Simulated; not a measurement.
# PaFe (CsCl-type structure)

Level of theory: DFT, LDA, scalar-relativistic, collinear spin; plane waves to 420 eV with PAW datasets, 10×10×10 k-mesh, Gaussian smearing of 0.05 eV; PAW files: the program's generated set soft_2.

```xyz
2
Lattice="3.2794 0.0000 0.0000 0.0000 3.2794 0.0000 0.0000 0.0000 3.2794" Properties=species:S:1:pos:R:3 pbc="T T T"
Pa    0.0000    0.0000    0.0000
Fe    1.6397    1.6397    1.6397
```

The structure was built from a prototype; whether the compound forms in it isn't claimed.

Magnetic state: non-magnetic, site spin moments none.

At this volume the pressure is -7.6 GPa, so the search was stopped short, and this level's equilibrium lies at a smaller volume.

The cell has space group Pm-3m (read at 0.01 Å). In it the stress is -7.64, -7.64, -7.64, 0.00, 0.00, 0.00 GPa and the largest force component 0.000 eV/Å. Each change below starts from this cell, without further relaxation. Stress is in GPa, positive in compression, in the order xx, yy, zz, yz, xz, xy; energies are counted from the cell above and are free energies with the smearing's entropy, which match forces and stress in a metal.

What happens when atom 2 (Fe) is moved by 0.20 Å along y?

The energy changes by 34.0 meV per cell, and the force on it along the shift is -0.338 eV/Å (−F/u = 1.69 eV/Å²). Stress: -6.49, -6.10, -6.49, 0.00, 0.00, 0.00.
```
atom  Fx (eV/Å)      Fy     Fz
 Pa1      0.000   0.338  0.000
 Fe2      0.000  -0.338  0.000
```
In a harmonic crystal the energy would rise by −½F·u = ½ × 1.69 × 0.20² eV = 33.8 meV, which matches.

What stress follows from an engineering strain of 1 % in yy, atoms carried along?

-8.65, -9.35, -8.65, 0.00, 0.00, 0.00 GPa; the energy changes by 18.7 meV per cell.
The change of the stress over the strain gives a clamped-atom stiffness of about 171 GPa for this component, a secant value that lies under the elastic constant in tension and over it in compression, by several per cent for each per cent of strain.
In a harmonic crystal the energy would rise by V(½Cε² − σ₀ε), with σ₀ the stress of the unstrained cell, = 18.7 meV, which matches.

No spin–orbit coupling, a notable omission for heavy elements. The run wasn't fully tested for a lower electronic state. The starting moments died out; a magnetic state reached from other starts isn't excluded.

Time and hardware: 3 timed runs behind this (inputs of 2 atoms) took 9.4 to 27 s of wall time each, on 4 threads (processor not recorded). The program was a development build.
